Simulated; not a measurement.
Data:

TaNO:
```
TaNO
1.0
    4.97143     0.00000     0.00000
    0.00000     5.03482     0.00000
   -0.86812     0.00000     5.11292
Ta N O
4 4 4
Direct
  0.29302   0.45473   0.71610
  0.70698   0.54527   0.28390
  0.70698   0.95473   0.78390
  0.29302   0.04527   0.21610
  0.44435   0.74401   0.97887
  0.55565   0.25599   0.02113
  0.55565   0.24401   0.52113
  0.44435   0.75599   0.47887
  0.06217   0.32583   0.34691
  0.93783   0.67417   0.65309
  0.93783   0.82583   0.15309
  0.06217   0.17417   0.84691
```

This is the r²SCAN-relaxed structure. Tensor components refer to the Cartesian frame of this cell.

Task: All from plane-wave PAW r²SCAN, unless another level is named. Predict the band gap.

Result: 2.34 eV (indirect).

Task: What about the smallest direct gap on the standard path?

Result: 2.58 eV.

Task: Next, the formation energy from the elements (no fitted shifts)?

Result: -2.16 eV/atom.

Task: Give the valence-band maximum.

Result: on the Γ–Z line, 65 % of the way from Γ (k = 0.000, 0.323, 0.000 in fractions of the reciprocal vectors).

Space group P2_1/c. The workflow started from a Materials Project entry (that database holds measured and hypothetical structures alike); the Crystallography Open Database files this formula in space group No. 14, but the cells were not matched. Whether it is the stable phase at ambient conditions was not checked. The r²SCAN relaxation kept the symmetry of its start; its stability against distortions is not shown here. The run is not spin-polarised. The references are the lowest solids computed at this level, not always the standard phases (solids in place of the gases). Spin–orbit coupling is left out wherever it is not named.

Potentials: the later of the program's two PAW sets.
